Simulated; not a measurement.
# IrC, first-principles data

IrC:
```xyz
2
Lattice="0.0000 2.1761 2.1761 2.1761 0.0000 2.1761 2.1761 2.1761 0.0000" Properties=species:S:1:pos:R:3 pbc="T T T"
Ir     0.0000     0.0000     0.0000
C      2.1761     2.1761     2.1761
```

Space group Fm-3m (No. 225), rock salt; conventional cell a = 4.3522 Å, b = 4.3522 Å, c = 4.3522 Å, α = 90.00°, β = 90.00°, γ = 90.00°.

Method: PBEsol (plane waves, PAW). The cell and atoms are relaxed at this level. Other levels are named where they apply.

Cell and energy:

```
Quantity                                                      Value
-----------------------------------------------------  ------------
Volume per atom                                            10.30 Å³
Density                                                 16.46 g/cm³
Formation energy from the elements (no fitted shifts)  1.40 eV/atom
```

Electronic structure:

```
Item                                                                       Result
------------------------------------  -------------------------------------------
Electronic character                                            metallic (no gap)
Density of states at the Fermi level  2.1 states/eV per atom (mean over ±0.08 eV)
Gap with spin–orbit coupling                                      none (metallic)
```

Mechanics:

```
Property                                                                Value
-------------------------------------  --------------------------------------
Bulk modulus (Birch–Murnaghan fit)                                    344 GPa
Pressure derivative B′                                                    4.6
Elastic constants (relaxed ions, GPa)        C11 = 497, C12 = 271, C44 = -102
Mechanical stability                   unstable (C has a negative eigenvalue)
```

Phonons:

```
Item                                             Result
---------------------  --------------------------------
Zone-centre stability  unstable, softest mode 425i cm⁻¹
```

The start of the workflow was typed in or built on a structure type; neither database checked (COD, Materials Project) lists it. Its standing as an ambient phase is unchecked. Symmetry was held in the PBEsol relaxation. The run is not spin-polarised. Its formation energy is positive at this level, so the cell may be metastable or incomplete. As this level gives no gap, shear constants depend on the k-mesh and smearing (Fermi–Dirac, 0.1 eV here). As this level gives no gap, phonon frequencies hold no LO–TO term and depend on the k-mesh and smearing (Fermi–Dirac, 0.1 eV here). The references are the lowest solids computed at this level, not always the standard phases. Scalar-relativistic: spin–orbit coupling is off unless named, which matters more the heavier the elements.

Potentials: the earlier of the program's two PAW sets. The files were generated under PBE; for other functionals the program regenerates the frozen cores, and for LDA and PBEsol the local potential too.
